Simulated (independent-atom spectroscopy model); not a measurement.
Computed as the mass-weighted sum of elemental attenuation coefficients from the Elam tables. Densities come from database cells, mostly DFT-relaxed, and some compounds are hypothetical. Photon energy 10 keV.

Q: Which material comes closest to a target of 0.0079 for narrow-beam half-value layer (mm)?
A. KZn₂P₂HO₈ (2.888 g/cm³)
B. SbPt (13.018 g/cm³)
C. Cs₂CaF₄ (4.225 g/cm³)
D. LaMgCu₂ (5.812 g/cm³)
E. DyMn₂Ge₂ (7.633 g/cm³)
F. Ba₃LiIn₁₁ (6.056 g/cm³)

A: F. The values are SbPt 0.00423; DyMn₂Ge₂ 0.00548; LaMgCu₂ 0.00626; Ba₃LiIn₁₁ 0.00791; Cs₂CaF₄ 0.0120; KZn₂P₂HO₈ 0.0235.
